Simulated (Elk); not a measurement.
## LaSb with the speed of light scaled

```xyz
2
Lattice="0.0000 3.2450 3.2450 3.2450 0.0000 3.2450 3.2450 3.2450 0.0000" Properties=species:S:1:pos:R:3 pbc="T T T"
La    0.0000    0.0000    0.0000
Sb    3.2450    3.2450    3.2450
```

The cell is entry 1537613 of the Crystallography Open Database, unrelaxed.

All numbers are LDA results (scalar-relativistic) from Elk 11.2.3 (with local patches), with a Γ-centred 8×8×8 k mesh, Fermi–Dirac smearing of 0.054 eV, R·Kmax = 7.5, lmax = 8, sphere radii La 3.02, Sb 2.80 bohr, no spin polarisation. Methods: all-electron APW+lo with Dirac cores.

Spin–orbit coupling is left out of the bands (the Dirac cores keep it), which matters for the heavy atoms. Elk's basis wasn't converged run by run.

The speed of light is multiplied by the factor in the first column at a fixed cell: 100 is the non-relativistic limit, and factors under 1 make relativity stronger than in nature. Core levels are depths below the Fermi level (valence top where gapped); d and s states are counted within 12 eV under the Fermi level.

```tsv
c/c0	N(EF), interpolated DOS (states/eV/atom)	La 4s (eV)	La 4p splitting (eV)	centre of filled d (eV)	filled s in the sphere (e)	sphere electrons − Z, La
1	0.10	258.4	?	-1.68	0.13	-2.045
3	0.13	237.6	1.72	-1.56	0.11	-1.947
5	0.13	236.1	0.61	-1.55	0.11	-1.938
100	0.13	235.2	0.00	-1.54	0.11	-1.932
```

Question: Give the missing entry: row "1", column "La 4p splitting (eV)".

Answer: 17.22.

Question: One more run gave N(EF), interpolated DOS (states/eV/atom) = 0.10, La 4s (eV) = 264.4, La 4p splitting (eV) = 21.91, centre of filled d (eV) = -1.71, filled s in the sphere (e) = 0.13, sphere electrons − Z, La = -2.064. By which factor was the speed of light scaled?

Answer: 0.9. 

Question: How does the La 4p splitting scale with c?

Answer: From c/c0 = 1 to 5 it falls from 17.22 to 0.61 eV, a power of c^-2.07. First-order theory gives c^−2, which holds well here.

Timing: 5 timed runs behind this (inputs of 2 atoms) took 23 to 26 s of wall time each (median 25 s), on one thread of Intel Xeon Platinum 8488C (Sapphire Rapids). Launch command: `OMP_NUM_THREADS=1 elk`. The hosts were shared with other jobs, which can slow a run.
